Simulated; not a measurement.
AlN (rock salt), relaxed and computed with several functionals (plane waves, PAW).

```tsv
functional	a (Å)	gap (eV)	B₀ by P(V) fit (GPa)
PBE	4.071	4.44	251
r²SCAN	4.038	5.52	276
HSE06	4.030	6.14	280
```

Not the usual ambient phase: AlN, rock salt. All cells were relaxed under the symmetry of their starts (and spin orders); stability against distortions was not tested throughout.

Potentials: the later of the program's two PAW sets.

The program is a plane-wave DFT code.
